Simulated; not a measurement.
Input file for the program:

Input:
```yaml
crystal:
  lattice:
    - [0.0, 2.2408431604, 2.2408431604]
    - [2.2408431604, 0.0, 2.2408431604]
    - [2.2408431604, 2.2408431604, 0.0]
  atoms:
    - { symbol: Nb, position: [0.0, 0.0, 0.0] }
    - { symbol: C, position: [0.5, 0.5, 0.5] }
kpoints:
  mp_grid: { grid: [16, 16, 16] }
hamiltonian:
  xc: r2scan
  pseudopotentials: { kind: paw }
scf:
  occupations: { method: gaussian, width: 0.05 }
checkpoint: { read: metal.run }
output: { bader: true, populations: true }
```

Output (shortened):

```
Pseudopotential: Nb, paw, valence charge 13
Pseudopotential: C, paw, valence charge 4
Functional definition: r2SCAN
Crystal: 2 atoms, lattice volume = 22.504 Å³
Basis set: ecut = 500 eV, 537 PW (Γ), exchange–correlation on 96×96×96 points (64 copies of the dense FFT grid, shifted against one another)
Bands: 17, of which v1, the nominal top of the filled ones, is band 9 counted from 1 (8 counted from 0)
Symmetry: 48 space group operations
Space group: Fm-3m (ITA 225), of the structure as read, at distance tolerance 2.8e-5 Å
k-points: 145 of 4096
Stability of the state it starts from, as read at its close in the unpolarized treatment …
iter 1 solved again at ethr=2.50e-9 eV; its pass at ethr=3.10e-3 eV (dr2=4.25e-7 eV) is discarded
SCF iter   1: F=—  HF=-4816.572614 eV  |F-HF|=—  |Δ(HF+E_count)|=         —  Δρ=5.55e-7  dr2=3.82e-11  dr2_τ=1.40e-12  ethr=2.50e-9  ⟨swp⟩=3.6  Hψ=20295  notcnv=0
preconditioner: auto → none
SCF iter   2: F=-4816.572614 eV  HF=-4816.572614 eV  |F-HF|=2.82e-11  |Δ(HF+E_count)|=   5.70e-8  Δρ=3.17e-7  dr2=1.57e-11  dr2_τ=9.84e-13  ethr=1.00e-12  ⟨swp⟩=4.5  Hψ=7292  notcnv=0
SCF 1 converged in 2 iterations: F = -4816.572614 eV  dr2 = 1.57e-11
SCF converged after 2 iterations
Free energy (F): -4816.572614 eV
Harris-Foulkes:  -4816.572614 eV  (|F-HF|=2.82e-11)
Internal energy: -4816.571543 eV  (E = F + TS)
E sigma→0 (E₀):  -4816.572078 eV
Entropy (-TS):   -0.001071 eV (-0.536 meV/atom)
Fermi energy:    18.709238 eV
--- Per-component energies (eV) ---
  E_band       = -48.316146
  E_kinetic    = 483.385436
  E_local      = -703.419526  (includes V_loc(G=0)·N_el)
  E_nonlocal   = 143.003857
  E_hartree    = 213.560465
  E_xc         = -218.524435
  E_vxc        = -303.547817  (∫ρ·V_xc dr)
  E_paw        = -3189.660820  (= ΣΔE_a)
  E_vpaw       = -112.850503  (= ΣTr[D̂ρ^β])
  E_aug_tail   = 0.000009  (compensation charges beyond the density's cutoff)
  E_vtau       = 17.991517  (kinetic-family band-sum trace: ∫τ·v_τ [+ j·A + Jᵃ·Aᵃ] dr)
  E_ewald      = -1544.699323
  E_core_change = -0.217204  (= ΣΔE_core)
  E_smearing   = -0.001071  (= −TS)
  E_closure    =  0.000000  (closes the sum)
  Σ components = -4816.572614   (vs F -4816.572614, Δ=0.00e0)
  [band-id]    e_kinetic+e_local+e_nonlocal+2·e_hartree+e_vxc+e_vpaw+e_augmentation_tail+e_vtau = -48.316099   (vs E_band -48.316146, Δ=4.70e-5)
--- Band table (eV; the first three rows and the last of 145) ---
  k-point 0: bands = ["-38.9711", "-13.9510", "-13.9510", "-13.9510", "4.4708", "17.4339", "17.4339", "17.4339", "18.4067", "18.4067", "18.4067", "19.0691", "19.0691", "26.8284", "29.3702", "41.4423", "41.4423"]
  k-point 1: bands = ["-38.9669", "-13.9861", "-13.9542", "-13.9542", "4.5719", "16.9102", "17.1987", "17.1987", "17.8826", "17.8826", "18.7303", "20.0317", "20.0317", "27.0266", "29.6101", "40.6859", "41.0351"]
  k-point 2: bands = ["-38.9550", "-14.0846", "-13.9630", "-13.9630", "4.8663", "15.9600", "16.3197", "16.3197", "18.0184", "18.0184", "19.1572", "21.3729", "21.3729", "27.5381", "30.2597", "39.2381", "39.8804"]
  k-point 144: bands = ["-38.8228", "-14.4721", "-14.4721", "-14.2609", "6.6057", "13.8311", "14.1560", "14.1560", "20.3351", "20.3351", "22.0676", "24.1071", "24.1888", "32.3348", "32.3348", "33.1541", "36.3583"]
--- Löwdin populations: 2 sites ---
  site symbol       q [e]
     0     Nb     12.2565
     1      C      4.6946
  spilling = 0.002879 (of n_electrons = 17.000000)
--- Bader charges: 2 sites ---
  site symbol  charge [e]  shift [e]
     0     Nb      1.8485     0.0015
     1      C     -1.8485     0.0015
  shift: an alarm, by how much a part of what the PAW files miss would move the charge. Where it is large, compare
  with a run on PAW files of another source; a small one proves nothing
  estimated error of the sums over rays = 7.1e-4 e
```

Cost: roughly 10 core-seconds on shared cores.

The r²SCAN relaxation kept the symmetry of its start; of distortions, only those at the zone centre were tested. The run is not spin-polarised. Scalar-relativistic: spin–orbit coupling is off unless named, which matters more the heavier the elements.

Potentials: the later of the program's two PAW sets.

The program is a plane-wave DFT code.
